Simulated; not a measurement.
ZnGeP2 (chalcopyrite)

```xyz
8
Lattice="-2.7500 2.7500 5.4226 2.7500 -2.7500 5.4226 2.7500 2.7500 -5.4226" Properties=species:S:1:pos:R:3 pbc="T T T"
Zn     0.0000     2.7500     2.7113
Zn     0.0000     0.0000     0.0000
Ge     2.7500     0.0000     2.7113
Ge     0.0000     0.0000     5.4226
P      1.3750     1.3932    -1.3556
P      1.3750     1.3568     4.0669
P      4.1068     1.3750     1.3556
P     -1.3568     1.3750     6.7782
```

This relaxed cell (volume V₀) is scaled evenly in all directions, its shape held. The atoms relax within the cell's symmetry.

The numbers are results of PBE (plane waves to 420 eV, PAW, scalar-relativistic), not measurements. k mesh 9×9×9 (Γ-centred), Fermi-Dirac smearing 0.05 eV. The energy includes the smearing's −TS. Stress and pressure are positive under compression. With the shape held, the modulus is that of even scaling; a crystal free to change shape is softer. Relaxed ZnGeP2 has the space group of a phase filed in the COD or a table of measured cells, and wasn't matched to it further. The PAW data are the program's earlier set. ZnGeP2 was relaxed with its symmetry unable to fall. ΔE is measured from the relaxed starting cell.

| V/V₀ | ΔE (meV/atom) | P (GPa) |
|---|---|---|
| 0.900 | 57.8 | 9.96 |
| 0.925 | 30.9 | 6.92 |
| 0.950 | 13.1 | 4.29 |
| 0.975 | 3.1 | 2.00 |
| 1.000 | 0.0 | 0.00 |
| 1.025 | 2.8 | -1.73 |
| 1.050 | 10.8 | -3.23 |
| 1.075 | 23.3 | -4.54 |
| 1.100 | 39.7 | -5.67 |

Summary:

```yaml
pressure_at_the_smallest_volume: 9.96 GPa
energy_cost_of_the_largest_compression: 57.8 meV/atom
energy_cost_of_the_largest_expansion: 39.7 meV/atom
Bulk modulus at fixed cell shape B₀ (third-order Birch-Murnaghan fit): 74.2 GPa
Pressure derivative B₀′ (fit): 4.6
equilibrium_volume_of_the_fit: 20.51 Å³/atom
Pressure for 5 % compression (fit): 4.3 GPa
```

(Under strain, the slope of the energy per volume gives the stress and its curvature an elastic modulus.)
